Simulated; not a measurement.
# Li₂CuPO₄: do the settings matter for the field gradients?

Cell: a Materials Project structure (computed, not necessarily an observed phase), atoms as given.

```cif
data_Li2CuPO4
_symmetry_space_group_name_H-M 'Pm'
_symmetry_Int_Tables_number 6
_cell_length_a 5.0522
_cell_length_b 6.1571
_cell_length_c 5.4513
_cell_angle_alpha 90.000
_cell_angle_beta 90.353
_cell_angle_gamma 90.000
loop_
_atom_site_label
_atom_site_type_symbol
_atom_site_symmetry_multiplicity
_atom_site_Wyckoff_symbol
_atom_site_fract_x
_atom_site_fract_y
_atom_site_fract_z
Li1 Li 1 a 0.5093 0.0000 0.1539
Li2 Li 2 c 0.5095 0.2529 0.6733
Li3 Li 1 b 0.0050 0.5000 0.8450
Cu Cu 2 c 0.9961 0.2414 0.3412
P7 P 1 a 0.0050 0.0000 0.8246
P8 P 1 b 0.5002 0.5000 0.1663
O9 O 1 a 0.1192 0.0000 0.0906
O10 O 1 a 0.6967 0.0000 0.8220
O11 O 2 c 0.1135 0.2095 0.6972
O12 O 2 c 0.5896 0.2923 0.3106
O13 O 1 b 0.1923 0.5000 0.1525
O14 O 1 b 0.6124 0.5000 0.9007
```

One atom of each set is listed.

Reference run. Method: Kohn–Sham DFT, PBE, plane waves and PAW (field gradients read without the response of the frozen cores, which leaves them typically 4 to 6 % off), scalar-relativistic, 420 eV cutoff, Γ-centred 5×4×5 k-points, Fermi–Dirac smearing 0.02 eV.

Task: The input is changed as follows: `hamiltonian.xc`: pbe → lda; `scf.lower_state_search`: not typed → standard. What happens to V_zz (10²¹ V/m²) and η?

Result: 

| site | V_zz reference | η reference | V_zz changed | η changed |
| --- | --- | --- | --- | --- |
| Li1 | 0.097 | 0.72 | 0.095 | 0.71 |
| Li2 | -0.069 | 0.79 | -0.069 | 0.78 |
| Li3 | 0.087 | 0.06 | 0.086 | 0.08 |
| Cu | 3.22 | 0.22 | 2.98 | 0.22 |
| P7 | -0.68 | 0.85 | -0.67 | 0.85 |
| P8 | -0.37 | 0.26 | -0.38 | 0.24 |
| O9 | 8.98 | 0.05 | 8.69 | 0.04 |
| O10 | 9.52 | 0.09 | 9.20 | 0.09 |
| O11 | 8.77 | 0.37 | 8.48 | 0.39 |
| O12 | 8.95 | 0.33 | 8.65 | 0.35 |
| O13 | 9.17 | 0.14 | 8.86 | 0.15 |
| O14 | 9.49 | 0.05 | 9.16 | 0.05 |

The largest change of V_zz is on O14, from 9.49 to 9.16. In per cent, |V_zz| changes by -7 on Cu, -2 on P, -4 to -3 on O (all sites that start above 0.5). At these positions the changed run has forces up to 0.5 eV/Å, so its atoms aren't at their own equilibrium. Its pressure is -8 GPa, against 0 GPa in the reference run. SCF iterations: 9 and 9. New warnings: pseudo functional mismatch.

Run times: of two timed runs behind this (inputs of 16 atoms), the shorter needed 21 s of wall time and the longer 24 s, on one thread of AMD EPYC 9R45 (Zen 5). Launch command: `dft run input.yaml --threads 1 --pin off --max-ram 3072MiB --backend cpu --events-out ev --progress --plain --runs-dir out`. The hosts were shared, and the program was a development build.
